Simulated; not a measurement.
# The Ga–H system

Level of theory: DFT PBE, scalar-relativistic, plane waves, PAW. Settings: cutoff 420 eV, Γ-centred meshes spaced at most about 0.3 Å⁻¹, and about 0.25 Å⁻¹ or finer for metals (2π included), Gaussian smearing. No spin polarisation.

Formation energies are uncorrected and refer to the elements' standard structures at the same level (H₂ as a molecule).

These are static total energies at zero pressure. Weakly bound directions are ill-defined at this level, which has no dispersion term (Ga2H R-3m). With hydrogen, zero-point motion can shift formation energies by some tens of meV/atom.

Database cells and invented structures were relaxed alike (other known phases may be missing); the table has the lowest at each composition (cells that fell apart into unbonded atoms are left out). The lowest database cell of Ga (-0.001) lies slightly below the reference, and the hull starts from that value.

```
phase    lowest structure                                  reached from  V (Å³/atom)  ΔE_f (eV/atom)  above hull (eV/atom)  gap on mesh (eV)
 Ga3H  P6_3/mmc (No. 194)                 Ni3Sn (D0_19) type (P6_3/mmc)         16.0           0.275                 0.276              0.00
 Ga2H      R-3m (No. 166)                                   random cell         15.3           0.289                 0.290              0.00
  GaH    P6/mmm (No. 191)                                   random cell         11.9           0.214                 0.215              0.00
Ga2H3      R-3m (No. 166)         Ni3S2 type (R32), changed on relaxing         11.2           0.265                 0.265              0.00
 GaH2  P6_3/mmc (No. 194)  4-connected net, bridging atoms on its edges         21.4           0.266                 0.267              0.08
 GaH3    P6/mmm (No. 191)  6-connected net, bridging atoms on its edges         11.5           0.250                 0.251              0.00
```

No compound lies below the elements; the nearest is GaH at 0.214 eV/atom.

GaH in this cell would release 215 meV/atom by parting into 50.0 % Ga + 50.0 % H₂ gas (shares of atoms). GaH3 in this cell would release 251 meV/atom by parting into 25.0 % Ga + 75.0 % H₂ gas (shares of atoms). Ga2H3 in this cell would release 265 meV/atom by parting into 40.0 % Ga + 60.0 % H₂ gas (shares of atoms). Some structure types and database cells were kept out of the candidates from the start, so a known form may be missing.
